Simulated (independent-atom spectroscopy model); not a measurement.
## X-ray reflectivity of Ta / TaN / Si

Simulated: specular X-ray reflectivity by Parratt recursion with Névot-Croce roughness and Henke factors; no beam divergence or background; θ is the grazing angle of incidence, not 2θ. Photon energy 8047.8 eV; layers from the top.

```
layer  density (g/cm³)  thickness (nm)  roughness of its top (nm)
   Ta            15.11            16.2                        0.7
  TaN            13.81            2.49                       0.83
   Si             2.33       substrate                       0.14
```

```
θ (°)  log₁₀ R
  0.1    -0.02
 0.15    -0.02
  0.2    -0.03
 0.25    -0.04
  0.3    -0.06
 0.35    -0.08
  0.4    -0.11
 0.45    -0.17
  0.5    -0.42
 0.55    -1.18
  0.6    -0.97
 0.65    -1.57
  0.7    -1.99
 0.75    -1.56
  0.8    -1.83
 0.85    -2.98
  0.9    -2.37
 0.95    -2.10
    1    -2.40
 1.05    -3.78
  1.1    -2.95
 1.15    -2.56
  1.2    -2.73
 1.25    -3.60
  1.3    -3.70
 1.35    -3.02
  1.4    -3.01
 1.45    -3.46
  1.5    -4.31
 1.55    -3.54
  1.6    -3.33
 1.65    -3.52
  1.7    -4.08
 1.75    -4.06
  1.8    -3.70
 1.85    -3.70
  1.9    -3.99
 1.95    -4.30
    2    -4.10
 2.05    -3.96
  2.1    -4.06
 2.15    -4.31
  2.2    -4.38
 2.25    -4.25
  2.3    -4.23
 2.35    -4.36
  2.4    -4.51
 2.45    -4.49
  2.5    -4.44
 2.55    -4.48
```

The reflectivity stays below one half from 0.5° on. Away from its ends the grid shows 10 minima deeper than 0.02 in log₁₀ R, and log₁₀ R is -4.5 at 2.55°.
